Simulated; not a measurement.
## MgCu2-type CmIr2

Computed with an electronic-structure code (plane waves, PAW, 420 eV cutoff): PBE+U (U_eff = 2 eV on Cm 5f), scalar-relativistic, collinear spin, Γ-centred 6×6×6 mesh, 0.05 eV Gaussian smearing; PAW files: the program's generated set soft_2.

```xyz
6
Lattice="0.0000 3.8225 3.8225 3.8225 0.0000 3.8225 3.8225 3.8225 0.0000" Properties=species:S:1:pos:R:3 pbc="T T T"
Cm    5.7338    5.7338    5.7338
Cm    3.8225    3.8225    3.8225
Ir    0.9556    0.9556    0.9556
Ir    0.9556    2.8669    2.8669
Ir    2.8669    0.9556    2.8669
Ir    2.8669    2.8669    0.9556
```

The start was a prototype's sites filled with these elements; the Crystallography Open Database holds the compound in this structure.

Magnetic state: ferromagnetic, site spin moments Cm 6.87; Ir -0.07 μB.

The run above is the reference. The same cell was run again with other input settings; several of them aren't fit for production, so the rows show the settings' effect and aren't properties of the material.

```tsv
keys changed	outcome	ΔE (meV/atom)	P (GPa)	gap on the mesh (eV)	cell moment (μB)	largest force component (eV/Å)	SCF iterations	rough core-seconds	new warnings
none (reference)	converged	0.0	0.0	metal	14.00	0.000	–	–	–
basis.ecutwfc: 420 → "700 eV"; scf.initial_density.chi_scale: 0.0; scf.eigensolver.kind: "davidson"	converged	-3.7	0.0	metal	14.00	0.000	10	30	–
hamiltonian.hubbard: {"sites": [{"species": "Cm", "l": "f", "u_eff": 2.0}]} → {"sites": [{"species": "Ir", "l": "d", "u_eff": 2.0}], "double_counting": "fll"}	converged	–	-0.8	metal	13.88	0.000	11	17	–
scf.occupations.method: "gaussian" → "methfessel_paxton"; scf.occupations.width: 0.05 → 0.15	converged	-0.2	0.0	metal	13.96	0.000	12	17	–
basis.ecutrho_ratio: 4 → 9; scf.mixing.preconditioner: "local_kerker"; kpoints.mp_grid.grid: [6, 6, 6] → [8, 8, 8]	converged	-3.4	-0.1	metal	14.06	0.000	10	25	–
accuracy: "medium"	converged	0.0	0.0	metal	14.00	0.000	11	16	–
basis.xc_grid: 1; crystal.symmetry: {"detect": false}	converged	0.0	0.0	metal	14.00	0.000	19	220	–
```

ΔE is the energy with the smearing extrapolated to zero. It is left out where the change alters the Hamiltonian or the spin treatment. The varied runs start from atomic densities (corrected by the program's trained start where that serves), with the default search for lower states unless a row changes it, while the reference went on from a saved state, so a magnet may end in another state whatever the setting.

(1) What happens with these changes: kpoints.mp_grid.grid: [6, 6, 6] → [8, 8, 8]?

Answer:

(1) outcome converged, ΔE (meV/atom) -3.4, P (GPa) -0.1, gap on the mesh (eV) metal, cell moment (μB) 14.06, largest force component (eV/Å) 0.000, SCF iterations 11, rough core-seconds 29.

Of the reference: Scalar-relativistic only: spin–orbit splittings of the heavy atoms' levels are missing. The run wasn't fully tested for a lower electronic state. Site moments are of spin, integrated over atomic spheres.

Hardware for the timed runs behind this: 4 threads of Intel Xeon 6975P-C (Granite Rapids). The hosts were shared with other jobs. The program was a development build.
